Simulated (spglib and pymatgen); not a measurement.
**La₂CuO₄: one structure**

Input:

```
CELL_PARAMETERS angstrom
     -1.99434     1.99434     6.29439
      1.99434    -1.99434     6.29439
      1.99434     1.99434    -6.29439
ATOMIC_POSITIONS crystal
  La 0.64842 0.64842 0.00000
  La 0.35158 0.35158 0.00000
  Cu 0.00000 0.00000 0.00000
  O  0.00000 0.50000 0.50000
  O  0.50000 0.00000 0.50000
  O  0.75000 0.25000 0.50000
  O  0.25000 0.75000 0.50000
```

Determine the space group and list the independent atoms.

Tetragonal, point group 4/mmm, Pearson symbol tI14; the primitive cell holds 7 atoms. Sites, in one of the equivalent choices of origin:

Space group I4/mmm (No. 139); a = b = 3.989 Å, c = 12.589 Å, α = β = γ = 90.00°

| atom | site | symmetry | x | y | z |
|---|---|---|---|---|---|
| La | 4e | 4mm | 0.0000 | 0.0000 | 0.3516 |
| Cu | 2a | 4/mmm | 0.0000 | 0.0000 | 0.0000 |
| O | 4c | mmm. | 0.0000 | 0.5000 | 0.0000 |
| O | 4d | -4m2 | 0.0000 | 0.5000 | 0.2500 |

Coordinates from mp-1077929 of the Materials Project (computed, not measured). (spglib and pymatgen; tolerance 0.01 Å.)
